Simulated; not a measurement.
Al$_{2}$W (Fddd), relaxed and computed with several functionals (plane waves, PAW).

```json
[
 {"functional": "r²SCAN", "a (Å)": "4.928", "c (Å)": "8.901", "V (Å³/atom)": "15.15", "ΔH_f (eV/atom)": "-0.07"},
 {"functional": "PBEsol", "a (Å)": "[?]", "c (Å)": "[?]", "V (Å³/atom)": "[?]", "ΔH_f (eV/atom)": "[?]"},
 {"functional": "PBE", "a (Å)": "4.959", "c (Å)": "8.950", "V (Å³/atom)": "15.44", "ΔH_f (eV/atom)": "-0.06"}
]
```

Fill in the missing entries.


- PBEsol, a (Å): 4.920
- PBEsol, c (Å): 8.891
- PBEsol, V (Å³/atom): 15.08
- PBEsol, ΔH_f (eV/atom): -0.05

Typed or built starts, not in the databases checked: Al2W, Fddd (Al on 16f, W on 8b). All cells were relaxed under the symmetry of their starts (and spin orders); stability against distortions was not tested throughout. Named crystals with no word on spin ran without spin polarisation. Scalar-relativistic: spin–orbit coupling is off unless named, which matters more the heavier the elements.

Potentials: the earlier of the program's two PAW sets. The files were generated under PBE; for other functionals the program regenerates the frozen cores, and for LDA and PBEsol the local potential too.

The program is a plane-wave DFT code.

Formation energies count from the lowest solids of the elements computed at the same level, not from gases.
